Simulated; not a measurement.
CaSe:
```
CaSe
1.0
    0.00000     2.89544     2.89544
    2.89544     0.00000     2.89544
    2.89544     2.89544     0.00000
Ca Se
1 1
Direct
  0.00000   0.00000   0.00000
  0.50000   0.50000   0.50000
```

Tensor components refer to the Cartesian frame of this cell.

Give the high-frequency dielectric tensor and the Born effective charge tensors of the independent atoms from DFPT, LDA in a plane-wave PAW code.


ε∞:
```
6.02  0.00  0.00
0.00  6.02  0.00
0.00  0.00  6.02
```
Z* of atom 1 (Ca), rows: field, columns: displacement, in e:
```
2.35  0.00  0.00
0.00  2.35  0.00
0.00  0.00  2.35
```
Z* of atom 2 (Se), rows: field, columns: displacement, in e:
```
-2.35   0.00   0.00
 0.00  -2.35   0.00
 0.00   0.00  -2.35
```


Space group Fm-3m (rock salt). The LDA relaxation kept the symmetry of its start; phonons on a q-mesh show no instability. Spin–orbit coupling is left out wherever it is not named.

Potentials: the later of the program's two PAW sets.
